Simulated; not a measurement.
ZnInGaO₄ in space group R3m (No. 160; Pearson symbol hR7), an ordered model with Zn and Ga in separate layers (the real crystal mixes them on one site), at seven volumes, the unnamed program at the r²SCAN level (PAW), shape and atoms relaxed at each. One row is withheld.

```tsv
V (Å³/atom)	P (GPa)	gap on the k-mesh (eV)
10.599	?	?
10.948	12.79	2.02
11.298	5.87	1.89
11.647	0.00	1.77
11.997	-4.99	1.65
12.346	-9.21	1.55
12.695	-12.79	1.44
```

Fit the shown pressures and predict the withheld one.

Third-order Birch–Murnaghan: P = (3/2)B₀(x^(7/2) − x^(5/2))[1 + (3/4)(B′ − 4)(x − 1)] with x = (V₀/V)^(2/3). Least squares on the six rows gives V₀ = 11.647 Å³/atom, B₀ = 179.9 GPa, B′ = 4.47. At V = 10.599, x = 1.0649 and P = 20.95 GPa. The run itself gave 20.95 GPa.

Do the same for the gap.

A parabola in y = ln(V/V₀) gives E_g = 1.77 + (-3.9)y + (2)y² eV; at y = -0.0943 that is 2.16 eV. The run gave 2.14 eV.

The cell was relaxed with r²SCAN under the symmetry of its start. Scalar-relativistic: spin–orbit coupling is off unless named, which matters more the heavier the elements.

Potentials: the earlier of the program's two PAW sets. The files were generated under PBE; for other functionals the program regenerates the frozen cores, and for LDA and PBEsol the local potential too.
